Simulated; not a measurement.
ZrSiO4:
```yaml
crystal:
  lattice:
    - [-3.33861, 3.33861, 3.01180]
    - [3.33861, -3.33861, 3.01180]
    - [3.33861, 3.33861, -3.01180]
  atoms:
    - { symbol: Zr, position: [0.75000, 0.25000, 0.50000] }
    - { symbol: Zr, position: [0.00000, 0.00000, 0.00000] }
    - { symbol: Si, position: [0.25000, 0.75000, 0.50000] }
    - { symbol: Si, position: [0.50000, 0.50000, 0.00000] }
    - { symbol: O, position: [0.13590, 0.31967, 0.81623] }
    - { symbol: O, position: [0.06967, 0.75344, 0.68377] }
    - { symbol: O, position: [0.50344, 0.31967, 0.18377] }
    - { symbol: O, position: [0.06967, 0.38590, 0.31623] }
    - { symbol: O, position: [0.61410, 0.93033, 0.68377] }
    - { symbol: O, position: [0.68033, 0.86410, 0.18377] }
    - { symbol: O, position: [0.24656, 0.93033, 0.31623] }
    - { symbol: O, position: [0.68033, 0.49656, 0.81623] }
```

Relaxed with PBE.

**Question.** Give the optical modes at the zone centre with their infrared and Raman activity from DFPT, the unnamed program at the PBE level (PAW).

**Answer.** Transverse frequencies, without the LO–TO term; a row sums one degenerate level.

```tsv
ω (cm⁻¹)	degeneracy	IR ((D/Å)²/amu)	Raman (Å⁴/amu)	activity	symmetry
139	1	0.00	0	silent	B1u
193	2	0.00	3.5	Raman	Eg
201	1	0.00	4.9	Raman	B1g
213	2	0.00	9.3	Raman	Eg
242	1	0.00	0	silent	A2g
254	1	0.00	0.30	Raman	B2g
256	2	63.08	0	IR	Eu
313	1	43.99	0	IR	A2u
325	2	0.00	53	Raman	Eg
356	2	9.14	0	IR	Eu
371	1	0.00	3.5	Raman	B1g
388	1	0.00	0	silent	A1u
410	2	4.04	0	IR	Eu
413	1	0.00	69	Raman	A1g
519	2	0.00	0.16	Raman	Eg
540	1	0.00	0	silent	B2u
572	1	9.08	0	IR	A2u
603	1	0.00	2.2	Raman	B1g
825	2	121.30	0	IR	Eu
880	2	0.00	0.50	Raman	Eg
898	1	0.00	0	silent	B2u
926	1	0.00	27	Raman	A1g
932	1	51.36	0	IR	A2u
966	1	0.00	320	Raman	B1g
```

**Question.** How high does the top mode go among those that the LO–TO term moves?

**Answer.** 982 cm⁻¹ for q along x, 982 cm⁻¹ for q along y, 1051 cm⁻¹ for q along z.

Space group I4_1/amd. Symmetry was held in the PBE relaxation. The run is not spin-polarised.

Potentials: the later of the program's two PAW sets.
